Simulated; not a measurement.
## TiSiO: computed property card

TiSiO:
```
TiSiO
1.0
    3.18609     0.00000     0.00000
    0.00000     3.18609     0.00000
    0.00000     0.00000     6.78620
Ti Si O
2 2 2
Direct
  0.00000   0.50000   0.68451
  0.50000   0.00000   0.31549
  0.00000   0.00000   0.00000
  0.50000   0.50000   0.00000
  0.50000   0.00000   0.61013
  0.00000   0.50000   0.38987
```

Space group P4/nmm (No. 129); conventional cell a = 3.186 Å, b = 3.186 Å, c = 6.786 Å, α = 90.00°, β = 90.00°, γ = 90.00°.

Method: the unnamed program at the PBEsol level (PAW). Structure relaxed to zero pressure with the same functional. Other levels are named where they apply.

### Cell and energy

```json
{
 "volume_per_atom": "11.48 Å³",
 "density": "4.43 g/cm³",
 "Formation energy from the elements (no fitted shifts)": "-1.53 eV/atom"
}
```

### Electronic structure

```json
{
 "electronic_character": "metallic (no gap)",
 "Density of states at the Fermi level": "0.24 states/eV per atom (mean over ±0.08 eV)"
}
```

### Magnetism

```json
{
 "magnetic_order": "non-magnetic (starting moments vanished)"
}
```

### Mechanics

```json
{
  "Bulk modulus (Birch–Murnaghan fit)": "176 GPa",
  "Pressure derivative B′": "4.6"
}
```

### Phonons

```json
{
 "highest_zone_centre_frequency": "598 cm⁻¹",
 "zone_centre_stability": "no imaginary mode at Γ"
}
```

The start of the workflow was typed in or built on a structure type; neither database checked (COD, Materials Project) lists it. Whether it is the stable phase at ambient conditions was not checked. The cell was relaxed with PBEsol under the symmetry of its start. The workflow began spin-polarised and lost its moments. The compound may be a true metal, but semilocal functionals without U, or a wrong spin order, can also close a gap. As this level gives no gap, phonon frequencies hold no LO–TO term and depend on the k-mesh and smearing (Fermi–Dirac, 0.1 eV here). The references are the lowest solids computed at this level, not always the standard phases (solids in place of the gases).

Potentials: the earlier of the program's two PAW sets. The files were generated under PBE; for other functionals the program regenerates the frozen cores, and for LDA and PBEsol the local potential too.
